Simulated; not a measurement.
# Structures of SrGa$_{2}$Au$_{2}$: which is lowest?

Plane-wave DFT with scalar-relativistic PAW potentials, cutoff 420 eV, Γ-centred meshes chosen by cell and gap, Gaussian smearing with energies taken to zero width. Every cell was relaxed (cell and atoms) in a run of its own, within the symmetry of its start. Functional: PBE.

Relaxed structures (starts from databases or built by putting these elements on another compound's sites):
A. I4/mmm, 5 atoms in the computed cell, a = 4.724 Å, c = 10.027 Å; sites (symmetry × multiplicity) Sr 4/mmm × 2, Ga 4mm × 4, Au -4m2 × 4; start: built
B. P4/mbm, 10 atoms in the computed cell, a = 7.987 Å, c = 3.487 Å; sites (symmetry × multiplicity) Sr 4/m.. × 2, Ga m.2m × 4, Au m.2m × 4; start: built

Question: Rank them by energy. Could pressure change the order?

Answer:
```tsv
structure	group	E − E(lowest) (meV/atom)	V (Å³/atom)	gap on mesh (eV)
A	I4/mmm	0.0	22.38	0.00
B	P4/mbm	290	22.25	0.00
```

A is lowest, 290 meV/atom under B. The two lowest differ in volume by under 3 %, too little for a first-order estimate of what pressure does to that pair (other pairs aren't weighed here); with rigid cells even 3 % in favour of the higher one would need about 69 GPa. Other structures may lie lower than all of these, and vibrations aren't counted.

Spin-orbit coupling is left out, which matters for the bands of heavy elements.

Time and hardware: of two timed runs behind this (PBE cell relaxation; inputs of 5 to 10 atoms), the shorter needed 4.8 min of wall time and the longer 9.5 min, on one thread of Arm Neoverse V1. Launch command: `dft run input.yaml --threads 1 --pin off --max-ram 2560MiB --backend cpu --events-out ev --progress --plain --runs-dir out`. The hosts were shared with other jobs. The program was a development build.
